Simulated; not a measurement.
## Ca2Nb2O6F: field gradients at two levels of theory

Cell: a COD entry whose atoms were relaxed with PBE, the cell held.

Space group Fd-3m:1 (No. 227); a = 10.4280 Å.

```csv
site,Wyckoff,site symmetry,x,y,z
Ca,16d,.-3m,0.1250,0.1250,0.6250
Nb,16c,.-3m,0.6250,0.6250,0.1250
O,48f,2.mm,0.2950,0.5000,0.0000
F,8b,-43m,0.0000,0.0000,0.5000
```

One atom of each set is listed; the run and its k-mesh use a cell of 22 atoms with edges of 7.37, 7.37, 7.37 Å.

First run. Computed with an electronic-structure code: DFT, PBE, plane waves and PAW, scalar-relativistic, 420 eV cutoff, Γ-centred 6×6×6 k-points, Fermi–Dirac smearing 0.05 eV.

| site | V_zz (10²¹ V/m²) | η |
| --- | --- | --- |
| Ca | -0.89 | 0.00 |
| Nb | 9.11 | 0.00 |
| O | -0.63 | 0.75 |

Second run. The same atoms and settings, except that the functional is r2SCAN and the cutoff is 500 eV.

(1) Given the first result, estimate the second.

Results:

(1) 

```csv
site,V_zz,η,change of V_zz
Ca,-0.94,0.00,-0.05
Nb,8.54,0.00,-0.57
O,-0.69,0.54,-0.06
```

The largest change of V_zz is on Nb, from 9.11 to 8.54. In per cent, |V_zz| changes by -6 on Nb (all sites that start above 2). Where |V_zz| stays above 0.1, η moves most on O, from 0.75 to 0.54. Sites without a gradient aren't listed.

The run finds no gap above 0.1 eV (a metal, or nearly one), so the gradients can move by 10 % or more with the k-mesh. Without spin–orbit coupling (the program notes it for Nb) the gradients can shift by some per cent, and by up to a factor of two, as the program warns. Semilocal functionals can leave a metal where correlation in the d or f shell opens a gap in the real compound, and that would change the values at and beside Nb. The database positions were far from equilibrium, so the relaxed structure may not be the compound's real one.

Run times: of two timed runs behind this (inputs of 22 atoms), the shorter needed 57 s of wall time and the longer 90 s, on 2 threads of Arm Neoverse V2. Launch command: `dft run input.yaml --threads 2 --pin off --max-ram 5120MiB --backend cpu --events-out ev --progress --plain --runs-dir out`. The hosts were shared, and the program was a development build.
